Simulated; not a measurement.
Input:

AlV2B2:
```yaml
crystal:
  lattice:
    - [2.94414, 0.00000, 0.00000]
    - [-1.47207, 2.54970, 0.00000]
    - [0.00000, 0.00000, 7.05084]
  atoms:
    - { symbol: V, position: [0.33333, 0.66667, 0.70133] }
    - { symbol: V, position: [0.33333, 0.66667, 0.29867] }
    - { symbol: Al, position: [0.00000, 0.00000, 0.00000] }
    - { symbol: B, position: [0.00000, 0.00000, 0.50000] }
    - { symbol: B, position: [0.66667, 0.33333, 0.50000] }
```

This is the PBEsol-relaxed structure.

All from PBEsol (plane waves, PAW), unless another level is named. Estimate the electronic character.

metallic (no gap).

And the density of states at the Fermi level?

0.49 states/eV per atom (mean over ±0.08 eV).

And the formation energy from the elements (no fitted shifts)?

-643 meV/atom.

Space group P-6m2. The start of the workflow was typed in or built on a structure type; neither database checked (COD, Materials Project) lists it. Its standing as an ambient phase is unchecked. Symmetry was held in the PBEsol relaxation; whether a distortion lowers the energy is not shown. The workflow began spin-polarised and lost its moments. The references are the lowest solids computed at this level, not always the standard phases.

Potentials: the earlier of the program's two PAW sets. The files were generated under PBE; for other functionals the program regenerates the frozen cores, and for LDA and PBEsol the local potential too.
